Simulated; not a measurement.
Start of a relaxation of GaMo3:

Space group P3m1 (No. 156). a = 4.079 Å, b = 4.079 Å, c = 5.812 Å, α = 90.00°, β = 90.00°, γ = 120.00°
| atom | site | symmetry | x | y | z |
| --- | --- | --- | --- | --- | --- |
| Ga | 1a | 3m. | 0.0000 | 0.0000 | 0.4080 |
| Mo | 1c | 3m. | 0.6667 | 0.3333 | 0.2342 |
| Mo | 1a | 3m. | 0.0000 | 0.0000 | 0.7091 |
| Mo | 1a | 3m. | 0.0000 | 0.0000 | 0.0225 |

Theory: DFT PBE, scalar-relativistic, plane waves, PAW. Cutoff 420 eV, Gaussian smearing, Γ-centred meshes. Cell and atoms relax first on a coarse mesh and then on a finer one. In between, the cell is made exact in the group found at 0.06 Å. In metals the finer mesh still leaves noise of several meV/atom or more. The steps can't lower the symmetry of their start. No spin polarisation in the relaxation; trial moments died out in a coarse test.

A guess keeps its type if space group and coordination stay and the shape of the cell changes little (axis ratios within about 15 %, angles within 6°); the volume may change.

Q: Does it keep its structure type, or change into something else?

A: It doesn't keep its type. The symmetry stays P3m1 (No. 156). The volume per atom shrinks by 21.2 %, from 20.9 to 16.5 Å³. The shortest distance goes from 1.75 Å (Ga–Mo) to 2.50 Å (Mo–Mo). The ratio c/a of the conventional cell changes by a factor of 2.44. Counting neighbours within 15 % of an atom's shortest distance, the start has Ga 1, Mo 1/2/6 and the end Ga 10, Mo 8/10/12. In detail, at the end around Ga lie 1 Mo at 2.62 Å, 3 Mo at 2.78 Å and 6 Ga at 2.80 Å; Mo on its first site has 3 Ga at 2.78 Å and 9 Mo at 2.80–2.85 Å; Mo on its second site is surrounded by 1 Mo at 2.50 Å, 1 Ga at 2.62 Å and 6 Mo at 2.80 Å; 1 more site not described.

```xyz
4
Lattice="2.7988 0.0000 0.0000 -1.3994 2.4238 0.0000 0.0000 0.0000 9.7286" Properties=species:S:1:pos:R:3 pbc="T T T"
Ga    1.3994    0.8079    4.4031
Mo    0.0000    1.6159    2.1417
Mo    1.3994    0.8079    7.0224
Mo    1.3994    0.8079    9.5266
```

The last run used an 18×18×6 mesh (in the run's order of axes) for its 4-atom cell and Gaussian smearing of 0.10 eV. Symmetry constrained the relaxation, so the result can be a saddle point. Another cell of GaMo3 relaxed alike, in Pm-3n (a measured cell (COD)), lies 0.68 eV/atom lower, so this cell isn't the stable form at this level.

In counts of neighbours, a slash parts the counts of unlike sites.

Wall times, where recorded: PBE single point (2 runs, 4 atoms), 6.4 to 13 s each; PBE cell relaxation (3 runs, 4 to 8 atoms), 79 s to 5.4 min each. They ran on one thread of Arm Neoverse V2. Launch command: `dft run input.yaml --threads 1 --pin off --max-ram 2560MiB --backend cpu --events-out ev --progress --plain --runs-dir out`. This isn't a like-for-like benchmark. The hosts were shared with other jobs. The program was a development build.
